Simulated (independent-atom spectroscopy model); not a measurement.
Simulated ion backscattering from a thin film (Rutherford cross sections with L'Ecuyer screening, mean atomic weights, no energy loss or resonances); ideal resolution, and atoms about as light as the ion give no peak. Conditions: 2 MeV ⁴He ions, scattering angle 160°.

Task: Which composition gives this spectrum?

```
energy (keV)  relative intensity
         155                0.66
        1600               100.0
```

In this model the signal per atom, relative to the largest, is 0.00439 for the peak at 155, 1.00 for the peak at 1600.

A. Li₃Ga₂
B. Li₂Ga
C. Li₃Ga
D. Li₃Ga₁₄

Result: A. Assignments: 155 Li, 1600 Ga. Intensity over signal per atom gives Li 0.66/0.00439 ≈ 150, Ga 100.0/1.00 ≈ 100, in the ratio 3 : 2.
